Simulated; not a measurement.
Y$_{2}$C:
```
Y2C
1.0
    1.80351     1.04126     6.14147
   -1.80351     1.04126     6.14147
    0.00000    -2.08252     6.14147
C Y
1 2
Direct
  0.00000   0.00000   0.00000
  0.26021   0.26021   0.26021
  0.73979   0.73979   0.73979
```

Relaxed with PBE. Special points in fractions of this cell's reciprocal vectors: Γ (0.000, 0.000, 0.000); T (0.500, 0.500, 0.500); H2 (0.814, 0.186, 0.500); H0 (0.500, -0.186, 0.186); L (0.500, 0.000, 0.000); S0 (0.343, -0.343, 0.000); S2 (0.657, 0.000, 0.343); F (0.500, 0.000, 0.500).

### Question
List the band energies nearest the Fermi level at these points for DFT-PBE with PAW potentials.

### Answer
In eV from the Fermi level; about four levels below and three above (degenerate sets whole), none deeper than 8.9 eV; points with the same levels are listed once.

| k | below | above |
|---|---|---|
| Γ | -3.41 -1.96 -1.35 -1.35 | 2.10 2.12 2.12 |
| T | -3.96 -1.30 -1.30 -0.75 | 0.95 2.29 2.29 |
| H2 | -8.51 -2.25 -2.18 -1.42 | 0.10 0.55 1.27 |
| L | -1.56 -1.17 -0.28 -0.05 | 0.84 3.47 3.81 |
| S0 | -8.51 -2.23 -2.17 -1.41 | 0.08 0.54 1.32 |
| F | -1.45 -1.26 -0.43 -0.05 | 1.35 3.56 4.31 |

Space group R-3m. The workflow started from an entry of the Crystallography Open Database (COD). Whether it is the stable phase at ambient conditions was not checked. The cell was relaxed with PBE under the symmetry of its start; its stability against distortions is not shown here. The run is not spin-polarised. Spin–orbit coupling is left out wherever it is not named.

Potentials: the later of the program's two PAW sets.
